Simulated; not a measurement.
An input:

Input:
```yaml
crystal:
  lattice:
    - [0.0, 2.2272236067, -2.9604131247]
    - [0.0, 2.2272236067, 2.9604131247]
    - [3.4640840275, 0.0, 0.0]
  atoms:
    - { symbol: Lu, position: [0.9984738621, 0.0015261379, 0.0] }
    - { symbol: Ni, position: [0.3891519391, 0.6108480609, 0.5] }
    - { symbol: C, position: [0.8526595945, 0.4552853956, 0.5] }
    - { symbol: C, position: [0.5447146044, 0.1473404055, 0.5] }
kpoints:
  mp_grid: { grid: [12, 12, 12] }
hamiltonian:
  xc: r2scan
  pseudopotentials: { kind: paw }
scf:
  occupations: { method: gaussian, width: 0.05 }
relax:
  f_tol: 0.01
  max_steps: 60
  cell: { stress_tol: 0.03 }
output: { eigenvalues: true }
```

**Question.** How many symmetry operations and irreducible k-points will the run report?

**Answer.** 4 operations, 301 of 1728 k-points.

**Question.** With a cutoff of 500 eV, how many plane waves at Γ?

**Answer.** 1171.

It took about 10 core-minutes (a rough figure) on shared server cores.

Space group Amm2. The workflow started from a Materials Project entry (that database holds measured and hypothetical structures alike); the Crystallography Open Database copy checked does not list it. Whether it is the stable phase at ambient conditions was not checked. The cell was relaxed with r²SCAN under the symmetry of its start; whether a distortion lowers the energy is not shown. The run is not spin-polarised. Spin–orbit coupling is left out wherever it is not named.

Potentials: the later of the program's two PAW sets.

The program is a plane-wave DFT code.
